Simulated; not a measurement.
A generator proposed this cell of Sr2Mg.

```xyz
3
Lattice="0.0000 3.7215 3.7215 3.7215 0.0000 3.7215 3.7215 3.7215 0.0000" Properties=species:S:1:pos:R:3 pbc="T T T"
Sr    1.8608    1.8608    1.8608
Sr    5.5823    5.5823    5.5823
Mg    0.0000    0.0000    0.0000
```

Method: DFT PBE, scalar-relativistic, plane waves, PAW. Settings: cutoff 420 eV, Γ-centred mesh 4×4×4 on the computed 3-atom cell, Gaussian smearing of 0.10 eV; no spin polarisation.

Formation energies are uncorrected and refer to the elements' standard structures at the same level.

Question: How far from equilibrium is it?

Answer: The pressure is 9.1 GPa (it wants to expand), the largest force is 0.00 eV/Å (symmetry fixes the atoms), and the energy is +0.44 eV/atom against the elements. The shortest distance is 3.22 Å.

Question: Is it a good guess?

Answer: A rough one: relaxing gains about 0.29 eV/atom (the start's value is from the coarse mesh, so the gain is rough) in 9 ionic steps and ends at +0.15 eV/atom on the finer mesh. The symmetry stays Fm-3m (No. 225). The end has the fluorite type. The volume per atom grows by 43.8 %, from 34.4 to 49.4 Å³. The shortest distance goes from 3.22 Å (Sr–Mg) to 3.64 Å (Sr–Mg). Conventional cell: a = 8.402 Å. Sr is surrounded by 4 Mg at 3.64 Å and 6 Sr at 4.20 Å; Mg has 8 Sr at 3.64 Å.

The last run used a 10×10×10 mesh for its 3-atom cell and Gaussian smearing of 0.10 eV. The cell is a metal run without spin; a magnetic state may lie lower. The relaxation can't lower the symmetry of the start, and the grade says only how near the guess is to its own end. Symmetry constrained the relaxation, so the result can be a saddle point.

Wall times with 3 atoms in the input, where recorded: PBE single point, 1.9 s; PBE cell relaxation (2 runs), 11 to 53 s each. They ran on one thread of Arm Neoverse N1. Launch command: `dft run input.yaml --threads 1 --pin off --max-ram 2048MiB --backend cpu --events-out ev --progress --plain --runs-dir out`. The times give a sense of scale, and aren't a controlled comparison. The hosts were shared, so the times are rough. The program was a development build.
